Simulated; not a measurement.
MoN (rock salt, Fm-3m), a = b = c = 4.292 Å, α = β = γ = 90.00°; the cell used has 2 atoms.

Relaxed with PBEsol.

**Question.** Decompose the optical modes at the zone centre into irreducible representations, and say which are infrared and Raman allowed.

**Answer.** Point group m-3m: Γ_opt = T1u. Infrared: T1u. Raman: none.

**Question.** Assign frequencies (DFPT, the unnamed program at the PBEsol level (PAW)).

**Answer.** T1u 192 cm⁻¹.

The start of the workflow was typed in or built on a structure type; the Crystallography Open Database copy checked does not list it. COD files the formula under space group No. 186. Its standing as an ambient phase is unchecked. The PBEsol relaxation kept the symmetry of its start. At this level the phase is mechanically unstable. The workflow began spin-polarised and lost its moments. As this level gives no gap, phonon frequencies hold no LO–TO term and depend on the k-mesh and smearing (Fermi–Dirac, 0.1 eV here).

Potentials: the earlier of the program's two PAW sets. The files were generated under PBE; for other functionals the program regenerates the frozen cores, and for LDA and PBEsol the local potential too.
